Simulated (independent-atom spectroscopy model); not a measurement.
Calculated thin-foil intensities (RBEB ionisation, xraylib yields and rates) for an ideal detector. Only a fixed set of main lines is modelled (Kα, Kβ; from Sc Lℓ, Lη, Lα, Lβ1-4,6,15, Lγ1-3; from Gd Mα and Mβ, which are rough), and Siegbahn partners within 80 eV are merged at their weighted mean. Lines under 0.5 % are left out. Conditions: 120 keV beam, spectrum up to 20 keV.

Q: Every element of the compound shows at least one peak. Which elements are present, and in what ratio?

```
energy (keV)  relative intensity
       0.811                 5.0
       0.831                 1.2
       0.930                80.8
       0.949                20.7
       1.023                 4.1
       1.522               100.0
       1.570                25.8
       1.740                68.7
       1.836                 1.9
       6.545                 2.4
       7.411                54.9
       7.580                0.61
       8.041                70.0
       8.313                 4.4
       8.402                22.8
       8.456                0.57
       8.537                 5.9
       8.757                 9.4
       8.905                 9.4
       9.780                 4.1
      10.121                 2.5
```

In this model the signal per atom, relative to the largest, is 0.606 for the peak at 0.930, 1.00 for the peak at 1.522, 0.515 for the peak at 1.740.

A: Yb₃Si₄Cu₄. Assignments: 0.811 Cu Lℓ, 0.831 Cu Lη, 0.930 Cu Lα1,2, 0.949 Cu Lβ1, 1.023 Cu Lβ3,4, 1.522 Yb Mα1,2, 1.570 Yb Mβ, 1.740 Si Kα1,2, 1.836 Si Kβ1,3, 6.545 Yb Lℓ, 7.411 Yb Lα1,2, 7.580 Yb Lη, 8.041 Cu Kα1,2, 8.313 Yb Lβ4, 8.402 Yb Lβ1, 8.456 Yb Lβ6, 8.537 Yb Lβ3, 8.757 Yb Lβ2,15, 8.905 Cu Kβ1,3, 9.780 Yb Lγ1, 10.121 Yb Lγ2,3. Intensity over signal per atom gives Cu 80.8/0.606 ≈ 130, Yb 100.0/1.00 ≈ 100, Si 68.7/0.515 ≈ 130, in the ratio 4 : 3 : 4.
